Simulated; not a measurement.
MgTe (wurtzite, P6_3mc) at seven volumes, plane-wave PAW r²SCAN, shape and atoms relaxed at each. One row is withheld.

```csv
V (Å³/atom),P (GPa),gap on the k-mesh (eV)
30.769,4.28,3.64
31.783,2.63,3.47
32.797,1.21,3.31
33.812,0.00,3.16
34.826,?,?
35.840,-1.93,2.88
36.855,-2.70,2.75
```

### Question
Fit the shown pressures and predict the withheld one.

### Answer
P = (3/2)B₀(x^(7/2) − x^(5/2))[1 + (3/4)(B′ − 4)(x − 1)] with x = (V₀/V)^(2/3). Least squares on the six rows gives V₀ = 33.812 Å³/atom, B₀ = 37.4 GPa, B′ = 4.11. At V = 34.826, x = 0.9805 and P = -1.04 GPa. The run itself gave -1.04 GPa.

### Question
Do the same for the gap.

### Answer
A parabola in y = ln(V/V₀) gives E_g = 3.16 + (-4.9)y + (2)y² eV; at y = 0.0295 that is 3.02 eV. The run gave 3.02 eV.

Symmetry was held in the r²SCAN relaxation; of distortions, only those at the zone centre were tested. Scalar-relativistic: spin–orbit coupling is off unless named, which matters more the heavier the elements.

Potentials: the later of the program's two PAW sets.
